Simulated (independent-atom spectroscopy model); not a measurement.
Simulated: angle-resolved photoelectron peak ratio of a uniform film on a substrate, with effective attenuation lengths from TPP-2M inelastic mean free paths (nominal band gaps) corrected for elastic scattering by the single-scattering albedo, Dirac-Hartree-Slater cross sections, magic-angle geometry in the dipole approximation. Angles are from the surface normal. Film InP (4.27 g/cm³) on GaN (6.15 g/cm³), photon energy 1486.7 eV, peaks In 3d5/2 (film) and Ga 2p3/2 (substrate).

Attenuation lengths: 2.09 nm for the film peak in the film, 0.927 nm for the substrate peak in the film and 0.707 nm in the substrate.

Task: The model is R = R∞·[1 − exp(−d/(L_f cos θ))]/exp(−d/(L_s cos θ)), with L_f and L_s the lengths of the film and substrate peaks in the film, and R∞ = 0.7242 the ratio of the two bulk signals. How thick is the film?

```
emission angle (°)  film/substrate ratio
                 0                  9.68
                10                  10.2
                20                  12.0
                30                  16.2
                40                  26.5
                45                  37.4
                50                  58.3
                55                   104
```

Result: d = 2.7 nm. At normal emission 1 − exp(−d/L_f) = 0.725 and exp(−d/L_s) = 0.0543, which gives R ≈ 9.68.
